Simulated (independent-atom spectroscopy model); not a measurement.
Calculated for a thin film: kinematic factor at the mean atomic weight, Rutherford cross section in the laboratory frame with L'Ecuyer screening, area = atoms × cross section. Energy loss, isotope splitting and nuclear resonances are left out, resolution is ideal, and atoms about as light as the ion give no peak. Conditions: 2.3 MeV ⁴He ions, scattering angle 150°.

Q: Which composition gives this spectrum?

```csv
energy (keV),relative intensity
1035,7.5
1752,10.3
2055,100.0
```

In this model the signal per atom, relative to the largest, is 0.0250 for the peak at 1035, 0.206 for the peak at 1752, 1.00 for the peak at 2055.

A. Cs₂MnF₄
B. CsMnF₃
C. CsMnF₄
D. Cs₂MnF₆

A: D. Assignments: 1035 F, 1752 Mn, 2055 Cs. Intensity over signal per atom gives F 7.5/0.0250 ≈ 300, Mn 10.3/0.206 ≈ 50, Cs 100.0/1.00 ≈ 100, in the ratio 6 : 1 : 2.
